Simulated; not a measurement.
BaS₄ and its competing phases

Level of theory: DFT PBE, scalar-relativistic, plane waves, PAW. Settings: cutoff 420 eV, Γ-centred meshes spaced at most about 0.3 Å⁻¹, and about 0.25 Å⁻¹ or finer for metals (2π included), Gaussian smearing. No spin polarisation.

Energies over the elements count from the elements' standard structures at the same level, with no fitted energy shifts.

Temperature and zero-point effects are left out. A magnetic state wasn't ruled out in cells without spin, among them BaS4 P4/mmm. The reference form of S is held partly by dispersion forces, which this level lacks.

The competitors are the elements and 3 reference phases of this chemical system (from databases or known types: BaS, BaS2, BaS3), relaxed at the same level; other known phases may be missing.

The candidate was reached from: ordered vacancies on the cation sites of fluorite.

```yaml
crystal:
  lattice:
    - [5.49530, 0.00000, 0.00000]
    - [0.00000, 5.49530, 0.00000]
    - [0.00000, 0.00000, 5.31837]
  atoms:
    - { symbol: Ba, position: [0.00000, 0.00000, 0.00000] }
    - { symbol: S, position: [0.50000, 0.00000, 0.31319] }
    - { symbol: S, position: [0.00000, 0.50000, 0.68681] }
    - { symbol: S, position: [0.50000, 0.00000, 0.68681] }
    - { symbol: S, position: [0.00000, 0.50000, 0.31319] }
```

The lowest competing mixture at this composition:

```json
{"phase": "S", "space group": "-", "source": "element", "share of atoms": "0.4000", "ΔE_f (eV/atom)": "-0.0011"}
{"phase": "BaS2", "space group": "C2/c (No. 15)", "source": "COD", "share of atoms": "0.6000", "ΔE_f (eV/atom)": "-1.459"}
```

The lowest database cell of S (-0.0011) lies slightly below the reference, hence the non-zero entry.

Problem. What are the hull's energy here, the candidate's formation energy and its margin?

Solution. The hull lies at -0.876 eV/atom, the weighted sum of the last column. The candidate has -0.631 eV/atom, which is 0.24 eV/atom above it. The candidate matches no cell in the subsets of the Crystallography Open Database and the Materials Project at hand. The margin is far too high for a likely synthesis. It holds S–S pairs (shortest 1.99 Å).
